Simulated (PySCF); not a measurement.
A molecule has these computed properties:

| Property | Result |
|---|---|
| orbital gap (ωB97X/def2-TZVP, PySCF; gas phase, geometry B3LYP-D3(BJ)/def2-SVP) | 12.07 eV |
| highest occupied level (PBE/def2-TZVP, PySCF; gas phase, geometry B3LYP-D3(BJ)/def2-SVP) | -9.52 eV |
| highest occupied level (ωB97X/def2-TZVP, PySCF; gas phase, geometry B3LYP-D3(BJ)/def2-SVP) | -13.98 eV |
| orbital gap (M06-2X/def2-TZVP, PySCF; gas phase, geometry B3LYP-D3(BJ)/def2-SVP) | 10.14 eV |
| orbital gap (PBE/def2-TZVP, PySCF; gas phase, geometry B3LYP-D3(BJ)/def2-SVP) | 4.89 eV |
| highest occupied level (M06-2X/def2-TZVP, PySCF; gas phase, geometry B3LYP-D3(BJ)/def2-SVP) | -13.44 eV |

Problem. To which candidate do these values belong?
(A) HF5OW (SMILES [OH][W]([F])([F])([F])([F])[F])
(B) CH8O2Si2 (SMILES C[Si](O)(O)[SiH3])
(C) C5H7FO (SMILES C=C[C@]1(F)CCO1)
(D) C2H6BF2N (SMILES CCNB(F)F)

Solution. A, HF5OW (SMILES [OH][W]([F])([F])([F])([F])[F]). Its values were computed with W–O–H in a straight line, which may not be its lowest-energy shape. The others differ: CH8O2Si2 (SMILES C[Si](O)(O)[SiH3]) has highest occupied level -6.32 eV (PBE/def2-TZVP, PySCF; gas phase, geometry PBE0-D3(BJ)/def2-SVP) and orbital gap 5.73 eV (PBE/def2-TZVP, PySCF; gas phase, geometry PBE0-D3(BJ)/def2-SVP); C2H6BF2N (SMILES CCNB(F)F) has highest occupied level -6.38 eV (PBE/def2-TZVP, PySCF; gas phase, geometry PBE0-D3(BJ)/def2-SVP) and orbital gap 6.34 eV (PBE/def2-TZVP, PySCF; gas phase, geometry PBE0-D3(BJ)/def2-SVP); C5H7FO (SMILES C=C[C@]1(F)CCO1) has highest occupied level -6.50 eV (PBE/def2-TZVP, PySCF; gas phase, geometry PBE0-D3(BJ)/def2-SVP) and highest occupied level -10.27 eV (ωB97X/def2-TZVP, PySCF; gas phase, geometry PBE0-D3(BJ)/def2-SVP).
